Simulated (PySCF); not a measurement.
A molecule has these computed properties:

| Property | Result |
|---|---|
| mean static polarisability (CAM-B3LYP/def2-TZVPD, PySCF; gas phase, geometry r2SCAN-D4/def2-TZVP) | 30.4 bohr³ |
| orbital gap (PBE/def2-TZVPD, PySCF; gas phase, geometry r2SCAN-D4/def2-TZVP) | 3.73 eV |
| highest occupied level (CAM-B3LYP/def2-TZVPD, PySCF; gas phase, geometry r2SCAN-D4/def2-TZVP) | -18.12 eV |
| highest occupied level (M06-2X/def2-TZVPD, PySCF; gas phase, geometry r2SCAN-D4/def2-TZVP) | -18.38 eV |
| mean static polarisability (PBE/def2-TZVPD, PySCF; gas phase, geometry r2SCAN-D4/def2-TZVP) | 32.2 bohr³ |
| orbital gap (CAM-B3LYP/def2-TZVPD, PySCF; gas phase, geometry r2SCAN-D4/def2-TZVP) | 8.43 eV |
| orbital gap (M06-2X/def2-TZVPD, PySCF; gas phase, geometry r2SCAN-D4/def2-TZVP) | 8.48 eV |
| mean static polarisability (M06-2X/def2-TZVPD, PySCF; gas phase, geometry r2SCAN-D4/def2-TZVP) | 29.8 bohr³ |
| highest occupied level (PBE/def2-TZVPD, PySCF; gas phase, geometry r2SCAN-D4/def2-TZVP) | -15.02 eV |

### Question
Identify it.
(A) Cl2OTa+ (SMILES [O]=[Ta+]([Cl])[Cl])
(B) H3BrGeO (SMILES [OH][GeH2][Br])
(C) F2OTa+ (SMILES [O]=[Ta+]([F])[F])
(D) HfO2 (SMILES [O]=[Hf]=[O])

### Answer
C, F2OTa+ (SMILES [O]=[Ta+]([F])[F]). The others differ: Cl2OTa+ (SMILES [O]=[Ta+]([Cl])[Cl]) has mean static polarisability 60.2 bohr³ (CAM-B3LYP/def2-TZVPD, PySCF; gas phase, geometry B3LYP-D3(BJ)/def2-SVP) and mean static polarisability 61.9 bohr³ (PBE/def2-TZVPD, PySCF; gas phase, geometry PBE0-D3(BJ)/def2-SVP); HfO2 (SMILES [O]=[Hf]=[O]) has highest occupied level -8.37 eV (M06-2X/def2-TZVPD, PySCF; gas phase, geometry B3LYP-D3(BJ)/def2-TZVP) and orbital gap 5.25 eV (M06-2X/def2-TZVPD, PySCF; gas phase, geometry B3LYP-D3(BJ)/def2-TZVP); H3BrGeO (SMILES [OH][GeH2][Br]) has highest occupied level -7.10 eV (PBE/def2-TZVPD, PySCF; gas phase, geometry PBE0-D3(BJ)/def2-SVP) and orbital gap 5.60 eV (PBE/def2-TZVPD, PySCF; gas phase, geometry PBE0-D3(BJ)/def2-SVP).
